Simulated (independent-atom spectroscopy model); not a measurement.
X-ray reflectivity of ZnSe / Sn / Si

Calculated: specular X-ray reflectivity by Parratt recursion with Névot-Croce roughness and Henke factors; no beam divergence or background; θ is the grazing angle of incidence, not 2θ. Photon energy 17479.3 eV; layers from the top.

```csv
layer,density (g/cm³),thickness (nm),roughness of its top (nm)
ZnSe,4.73,30.1,0.85
Sn,6.93,4.22,0.66
Si,2.33,substrate,0.98
```

```tsv
θ (°)	log₁₀ R
0.06	-0.03
0.07	-0.03
0.08	-0.04
0.09	-0.05
0.1	-0.06
0.11	-0.07
0.12	-0.09
0.13	-0.15
0.14	-0.36
0.15	-1.05
0.16	-0.70
0.17	-1.09
0.18	-2.48
0.19	-1.29
0.2	-1.16
0.21	-1.48
0.22	-2.73
0.23	-2.16
0.24	-1.64
0.25	-1.63
0.26	-1.97
0.27	-3.01
0.28	-2.81
0.29	-2.16
0.3	-2.06
0.31	-2.25
0.32	-2.85
0.33	-4.74
0.34	-2.89
0.35	-2.57
0.36	-2.59
0.37	-2.89
0.38	-3.70
0.39	-4.19
0.4	-3.29
0.41	-3.09
0.42	-3.17
0.43	-3.53
0.44	-4.22
0.45	-4.19
0.46	-3.78
0.47	-3.69
0.48	-3.83
0.49	-4.10
0.5	-4.27
0.51	-4.21
0.52	-4.21
0.53	-4.36
0.54	-4.59
0.55	-4.54
```

The reflectivity stays below one half from 0.14° on. Away from its ends the grid shows 9 minima deeper than 0.02 in log₁₀ R, and log₁₀ R is -4.5 at 0.55°.
